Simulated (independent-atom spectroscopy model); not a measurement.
Model calculation of the angle-resolved photoelectron peak ratio of a uniform film on a substrate, with effective attenuation lengths from TPP-2M inelastic mean free paths (nominal band gaps) corrected for elastic scattering by the single-scattering albedo, Dirac-Hartree-Slater cross sections, magic-angle geometry in the dipole approximation. Angles are from the surface normal. Film WSe₂ (8.55 g/cm³) on InP (4.81 g/cm³), photon energy 1253.6 eV, peaks W 4d5/2 (film) and In 3d5/2 (substrate).

Attenuation lengths: 1.50 nm for the film peak in the film, 1.26 nm for the substrate peak in the film and 1.61 nm in the substrate.

Task: The model is R = R∞·[1 − exp(−d/(L_f cos θ))]/exp(−d/(L_s cos θ)), with L_f and L_s the lengths of the film and substrate peaks in the film, and R∞ = 0.4361 the ratio of the two bulk signals. How thick is the film?

| emission angle (°) | film/substrate ratio |
| --- | --- |
| 0 | 0.198 |
| 10 | 0.202 |
| 20 | 0.215 |
| 30 | 0.238 |
| 40 | 0.280 |
| 45 | 0.312 |
| 50 | 0.356 |
| 55 | 0.419 |

Result: d = 0.53 nm. At normal emission 1 − exp(−d/L_f) = 0.298 and exp(−d/L_s) = 0.656, which gives R ≈ 0.198.
